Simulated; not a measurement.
AgI (wurtzite, space group No. 186) under volume change, plane-wave PAW LDA, shape and atoms free to relax at each volume. They moved only at the smallest volume, 29.094 Å³/atom, where c/a rose; the other cells kept the proportions and fractional positions of the relaxed cell, so the gap at the smallest volume needn't follow the trend of the others.

```json
[
 {"V (Å³/atom)": "29.094", "E − E(relaxed) (meV/atom)": "___", "P (GPa)": "___", "gap on the k-mesh (eV)": "___"},
 {"V (Å³/atom)": "30.053", "E − E(relaxed) (meV/atom)": "16.9", "P (GPa)": "3.01", "gap on the k-mesh (eV)": "1.11"},
 {"V (Å³/atom)": "31.012", "E − E(relaxed) (meV/atom)": "___", "P (GPa)": "___", "gap on the k-mesh (eV)": "___"},
 {"V (Å³/atom)": "31.971", "E − E(relaxed) (meV/atom)": "0.0", "P (GPa)": "0.00", "gap on the k-mesh (eV)": "1.09"},
 {"V (Å³/atom)": "32.930", "E − E(relaxed) (meV/atom)": "3.5", "P (GPa)": "-1.12", "gap on the k-mesh (eV)": "1.09"},
 {"V (Å³/atom)": "33.889", "E − E(relaxed) (meV/atom)": "13.1", "P (GPa)": "-2.05", "gap on the k-mesh (eV)": "1.08"},
 {"V (Å³/atom)": "34.848", "E − E(relaxed) (meV/atom)": "27.7", "P (GPa)": "-2.82", "gap on the k-mesh (eV)": "1.08"}
]
```

**Question.** Fill in the missing entries.

**Answer.** 
- 31.012, E − E(relaxed) (meV/atom): 4.0
- 31.012, P (GPa): 1.36
- 31.012, gap on the k-mesh (eV): 1.10
- 29.094, E − E(relaxed) (meV/atom): 40.5
- 29.094, P (GPa): 4.95
- 29.094, gap on the k-mesh (eV): 1.10

**Question.** What does a third-order Birch–Murnaghan fit give for V₀, B₀ and B′?

**Answer.** V₀ = 31.98 Å³/atom, B₀ = 41.1 GPa, B′ = 5.2.

Space group P6_3mc (wurtzite). Symmetry was held in the LDA relaxation; of distortions, only those at the zone centre were tested. The run is not spin-polarised. Scalar-relativistic: spin–orbit coupling is off unless named, which matters more the heavier the elements.

Potentials: the later of the program's two PAW sets.
